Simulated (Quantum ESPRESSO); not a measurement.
## Electric field gradients in TePb₂Se

```
CELL_PARAMETERS angstrom
      2.24710     1.29736     7.33500
     -2.24710     1.29736     7.33500
      0.00000    -2.59473     7.33500
ATOMIC_POSITIONS crystal
  Te 0.50000 0.50000 0.50000
  Pb 0.74470 0.74470 0.74470
  Pb 0.25530 0.25530 0.25530
  Se 0.00000 0.00000 0.00000
```
The cell comes from the Materials Project (a computed structure). It is TePb2Se in R-3m; whether this form has been observed was not checked. Stability against distortions was not tested.

Convention: |Vzz| is the largest principal value, η_Q = (Vxx − Vyy)/Vzz, |C_Q| = |eQVzz/h|. Cores are frozen. Te, Pb, Se had no test against all-electron runs. Spin–orbit coupling is left out, a limit on Te, Pb.

**Question.** What do the calculations give at each independent site (field gradients by the PAW reconstruction of the field gradient on a scalar-relativistic PBE ground state (a modified build of Quantum ESPRESSO, JTH datasets), 20 Ha, k-mesh 6×6×6 through Γ)?

**Answer.** 
| site | site symmetry | Vzz (a.u.) | η_Q | ∣C_Q∣ (MHz) |
|---|---|---|---|---|
| Te (atom 1) | -3m | 0.407 | 0.00 | – |
| Pb (atoms 2, 3) | 3m | -0.052 | 0.00 | – |
| Se (atom 4) | -3m | -0.281 | 0.00 | – |
